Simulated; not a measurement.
Data:

W3N:
```cif
data_N2W6
_chemical_formula_sum 'W6 N2'
_space_group_name_H-M_alt 'Pm-3n'
_space_group_IT_number 223
_space_group_name_Hall '-P 4n 2 3'
_cell_length_a 4.78307
_cell_length_b 4.78307
_cell_length_c 4.78307
_cell_angle_alpha 90.000
_cell_angle_beta 90.000
_cell_angle_gamma 90.000
loop_
_atom_site_label
_atom_site_type_symbol
_atom_site_symmetry_multiplicity
_atom_site_Wyckoff_symbol
_atom_site_fract_x
_atom_site_fract_y
_atom_site_fract_z
_atom_site_occupancy
W1 W 6 c 0.00000 0.50000 0.25000 1
N1 N 2 a 0.00000 0.00000 0.00000 1
```

This is the PBEsol-relaxed structure.

Problem. All from DFT-PBEsol with PAW potentials, unless another level is named. Estimate the highest zone-centre frequency.

Solution. 35.7 meV.

Problem. Give the bulk modulus (Birch–Murnaghan fit).

Solution. 266 GPa.

Problem. Next, the elastic constants (relaxed ions, GPa)?

Solution. C11 = 401, C12 = 196, C44 = -79.7.

The start of the workflow was typed in or built on a structure type; neither database checked (COD, Materials Project) lists it. Its standing as an ambient phase is unchecked. The PBEsol relaxation kept the symmetry of its start. At this level the phase is dynamically unstable (imaginary phonons). The workflow began spin-polarised and lost its moments. Its formation energy is positive at this level, so the cell may be metastable or incomplete. As this level gives no gap, shear constants depend on the k-mesh and smearing (Fermi–Dirac, 0.1 eV here). Spin–orbit coupling is left out wherever it is not named.

Potentials: the earlier of the program's two PAW sets. The files were generated under PBE; for other functionals the program regenerates the frozen cores, and for LDA and PBEsol the local potential too.
